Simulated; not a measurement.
LiCrS$_{2}$:
```
LiCrS2
1.0
    3.49639     0.00000     0.00000
   -1.74820     3.02796     0.00000
    0.00000     0.00000     5.99185
Li Cr S
1 1 2
Direct
  0.00000   0.00000   0.50000
  0.00000   0.00000   0.00000
  0.66667   0.33333   0.77713
  0.33333   0.66667   0.22287
```
The run started spin-polarised and ended ferromagnetic.

Relaxed with r²SCAN. Special points in fractions of this cell's reciprocal vectors: Γ (0.000, 0.000, 0.000); M (0.500, 0.000, 0.000); K (0.333, 0.333, 0.000); A (0.000, 0.000, 0.500); L (0.500, 0.000, 0.500); H (0.333, 0.333, 0.500).

**Question.** List the band energies nearest the valence-band maximum at these points for the unnamed program at the r²SCAN level (PAW).

**Answer.** In eV from the valence-band maximum; about four levels below and three above (degenerate sets whole), none deeper than 8.9 eV; points with the same levels are listed once.

```csv
k,below,above
Γ ↑,-1.13 -0.46 -0.11 -0.11,2.77 2.77 5.85
M ↑,-1.94 -1.25 -1.01 -0.78,2.49 2.80 5.97
K ↑,-2.94 -2.94 -1.33 -0.54 -0.54,1.76 1.76 6.23
A ↑,-1.46 -1.46 -0.59 -0.17 -0.17,2.91 2.91 6.39
L ↑,-1.67 -1.56 -1.01 -0.83,2.36 2.78 5.27
H ↑,-2.43 -2.43 -1.33 -0.79 -0.79,2.47 2.47 6.37 6.37
Γ ↓,-2.34 -2.34 -0.51 -0.15 -0.15,2.41 2.41 2.75
M ↓,-2.94 -2.45 -2.21 -1.92,1.93 3.35 3.59
K ↓,-3.89 -3.89 -2.88 -2.62 -2.62,2.90 3.19 3.19
A ↓,-2.31 -2.31 -0.22 -0.22,2.40 2.40 3.10
L ↓,-2.60 -2.41 -1.65 -1.64,1.68 3.21 3.62
H ↓,-4.26 -3.07 -2.00 -2.00,2.90 3.32 3.32
```

Space group P-3m1. The workflow started from a Materials Project entry (that database holds measured and hypothetical structures alike); the Crystallography Open Database files this formula in space group No. 164, but the cells were not matched. Its standing as an ambient phase is unchecked. Symmetry was held in the r²SCAN relaxation; whether a distortion lowers the energy is not shown. The final state is ferromagnetic, chosen from 5 collinear starts compared on coarse meshes (ties went to the first, and starts can fall back to one state), not a proven ground state: the antiferromagnetic order with alternating Cr layers came out marginally lower, practically a tie. Other orbital occupations within this spin state were not tried. No Hubbard U is applied. Point labels follow the cell of the run.

Potentials: the later of the program's two PAW sets.
